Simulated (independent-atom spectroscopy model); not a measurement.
**Ion backscattering of KSb₂**

Material: KSb₂, density 4.338 g/cm³ (from a DFT-relaxed cell). Simulated ion backscattering from a thin film (Rutherford cross sections with L'Ecuyer screening, mean atomic weights, no energy loss or resonances); ideal resolution, and atoms about as light as the ion give no peak.

Conditions: 2 MeV ⁴He ions, scattering angle 150°.

| energy (keV) | assignment | relative intensity | kinematic factor | cross section (b/sr) |
| --- | --- | --- | --- | --- |
| 1363 | K | 6.9 | 0.6815 | 0.526 |
| 1769 | Sb | 100.0 | 0.8845 | 3.83 |
